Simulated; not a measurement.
CsAs3: balancing the decomposition

Theory: DFT PBE, scalar-relativistic, plane waves, PAW. All cells share a 420 eV cutoff and Γ-centred k meshes spaced at most about 0.3 Å⁻¹ (2π included). No spin polarisation.

Energies over the elements count from the elements' standard structures at the same level, with no fitted energy shifts.

Temperature and zero-point effects are left out. The reference form of As is held partly by dispersion forces, which this level lacks.

A trial structure of CsAs3 (reached from: random cell; relaxed: space group R-3m (No. 166), a = 6.437 Å, c = 18.131 Å) has a formation energy of 0.153 eV/atom. It holds As–As units of three or more atoms (shortest 2.20 Å). At its composition the lowest mixture among the elements and 5 reference phases computed alike (others may be missing) consists of these:

```tsv
phase	source	ΔE_f (eV/atom)
Cs3As7 (Pbca)	Materials Project	-0.408
Cs3As11 (C2/c)	Materials Project	-0.310
```

Question: Write the balanced decomposition and find its energy per atom, per formula unit and per mole of formula units.

Answer: Balancing Cs and As gives 6 CsAs3 → Cs3As7 + Cs3As11. The left side holds 24 atoms, and the products take 10/24 (Cs3As7) and 14/24 (Cs3As11) of them. The mixture therefore lies at 10/24 × (-0.408) + 14/24 × (-0.310) = -0.351 eV/atom. The reaction energy is -0.351 − (0.153) = -0.504 eV/atom. Times 4 atoms that is -2.016 eV per CsAs3, and times 96.485 it is -195 kJ per mole of CsAs3. Decomposition is downhill, so the trial structure is unstable against this mixture.
